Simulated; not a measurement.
Screening note. For a tunnel junction or a leaky gate film, the slowest evanescent state at the electrodes' Fermi level sets the resistance.

The reference row is MgO. The Fermi level is put at mid-gap. Of the planes computed for each crystal, the one with the slowest decay is listed. Wanted: the thickness for 8 decades of attenuation, and how many decades a 1.5 nm film gains over the reference.

Methods, by column: plane, in the cell as filed, gap, decay constant k, slowest state: r²SCAN, complex band structure, on cells taken as filed or relaxed beforehand.

Not checked to be the ambient phase: Ta3N5 (Cmcm, oS32). No claim is made that these are known or stable phases: LiNbO3 (P1, aP20). Over 15 meV/atom above the lowest phase of their formula at hand: cubic BN (60 meV/atom above a layered phase, r²SCAN without a dispersion term, so not a reliable measure of its stability), AlN (24 meV/atom, r²SCAN). Cells under pressure at the level used (negative: too large): cubic BN −5 GPa, LiNbO3 (P1, aP20) −5 GPa. Spin–orbit coupling is left out unless named; it moves the gap of Ta3N5 (Cmcm, oS32), GaN by under 0.05 eV; no shift is given for LiNbO3 (P1, aP20).

Model: decades per nm = 2k × 10 Å/ln 10 = 8.686 k; thickness = 8/(decades per nm); extra decades of a 1.5 nm film = 1.5 × (row − reference).

| crystal | plane, in the cell as filed | gap on the mesh (eV) | k at mid-gap (1/Å) | planes computed | slowest state | decades per nm | thickness (nm) | decades beyond the reference |
|---|---|---|---|---|---|---|---|---|
| cubic BN | (001) | 4.99 | 0.401 | 1 | off Γ | ? | ? | ? |
| CaO (rock salt) | (001) | 4.20 | 0.323 | 1 | at Γ | 2.806 | 2.85 | −0.5 |
| NaCl (rock salt) | (111) | 6.02 | 0.405 | 1 | at Γ | 3.518 | 2.27 | 0.6 |
| LiNbO3 (P1, aP20) | (001) | 3.84 | 0.442 | 1 | off Γ | ? | ? | ? |
| MgO (rock salt), reference | (111) | 5.76 | 0.362 | 3 | at Γ | 3.144 | 2.54 | 0.0 |
| Ta3N5 (Cmcm, oS32) | (001) | 1.60 | 0.202 | 1 | at Γ | 1.755 | 4.56 | −2.1 |
| AlN (zinc blende) | (111) | 3.94 | 0.282 | 2 | at Γ | 2.449 | 3.27 | −1.0 |
| GaN (zinc blende) | (111) | 2.13 | 0.146 | 2 | at Γ | 1.268 | 6.31 | −2.8 |

Problem. Fill in the missing entries.

Solution. 
- cubic BN: decades per nm: 8.686 × 0.401 = 3.483; thickness: 8/3.483 = 2.30 nm; decades beyond the reference: 1.5 × (3.483 − 3.144) = 0.5.
- LiNbO3 (P1, aP20): decades per nm: 8.686 × 0.442 = 3.839; thickness: 8/3.839 = 2.08 nm; decades beyond the reference: 1.5 × (3.839 − 3.144) = 1.0.

In order of decades per nm, highest first: LiNbO3 (P1, aP20) (3.839 ± 0.23), NaCl (3.518 ± 0.21) ≈ cubic BN (3.483 ± 0.21), MgO (3.144 ± 0.19), CaO (2.806 ± 0.17), AlN (2.449 ± 0.15), Ta3N5 (Cmcm, oS32) (1.755 ± 0.11), GaN (1.268 ± 0.076). The ± follows from allowances picked for this note (decay constant k 6 %), carried to first order and added in quadrature; ≈ joins neighbours closer than their two ± added in quadrature. At the edge of that rule, so that a last digit could turn the call: LiNbO3 (P1, aP20) and NaCl. 3 of the 7 others clearly beat the reference on this figure.

The gaps are the functional's own, as a rule smaller than measured ones, and k shrinks with them; planes not computed could decay more slowly; interface matching and symmetry filtering by the electrodes are not included. Where several phases of a formula are at hand, those over 0.1 eV/atom above the lowest were not drawn (by r²SCAN where it compared them, else by the largest value; a layered or molecular lowest phase counts only with a dispersion term); other phases could lie lower still. Crystals of Pb, Bi, Tl or Hg, those whose gap spin–orbit coupling moves by over 0.3 eV, and those of Te, I or Sb with no such test at hand were not drawn. Rows were sampled with a lean to familiar crystals, related or not, whatever their agreement with measurement; tables with many equal figures were not kept. Limits of the draw: gap over 1 eV, no layered crystals, primitive or conventional cells alone; no unfamiliar magnets, and cubic perovskites only if shown or known to be stable. As a rule kept out of such tables: 4f compounds, open-shell compounds run without a Hubbard term, cells found unstable in the tests at hand, cells close to a higher symmetry, and runs set to a pressure or over 12 % in volume from the crystal's fullest run.
